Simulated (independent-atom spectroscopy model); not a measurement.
Simulated: specular X-ray reflectivity by Parratt recursion with Névot-Croce roughness and Henke factors; no beam divergence or background; θ is the grazing angle of incidence, not 2θ. Photon energy 8047.8 eV (λ = 1.5406 Å).

Problem. A film of InP lies on SiO₂ (density 2.2 g/cm³, roughness 0.74 nm). What thickness, density and surface roughness give this curve?

(θ (°), log₁₀ R): (0.100, -0.03), (0.150, -0.05), (0.200, -0.08), (0.250, -0.24), (0.300, -0.48), (0.350, -0.86), (0.400, -1.42), (0.450, -2.17), (0.500, -2.46), (0.550, -2.26), (0.600, -2.24), (0.650, -2.40), (0.700, -2.70), (0.750, -3.17), (0.800, -3.67), (0.850, -3.59), (0.900, -3.39), (0.950, -3.36), (1.000, -3.47), (1.050, -3.73), (1.100, -4.14), (1.150, -4.63), (1.200, -4.62), (1.250, -4.39), (1.300, -4.32), (1.350, -4.39), (1.400, -4.60), (1.450, -4.96), (1.500, -5.44), (1.550, -5.62), (1.600, -5.40), (1.650, -5.28), (1.700, -5.31), (1.750, -5.47), (1.800, -5.77), (1.850, -6.23), (1.900, -6.60), (1.950, -6.46), (2.000, -6.30), (2.050, -6.28)

Solution. The curve was made with thickness 11.8 nm, density 4.47 g/cm³ and roughness 0.73 nm. In a fit the fringe spacing fixes the thickness, the fringe contrast, and the critical angle where the film's is the higher one, the density, and the decay at high angle the roughness. Three successive clear minima on this grid, from 1.15° to 1.9°, give λ/(2Δsin θ) ≈ 12 nm without a refraction correction.
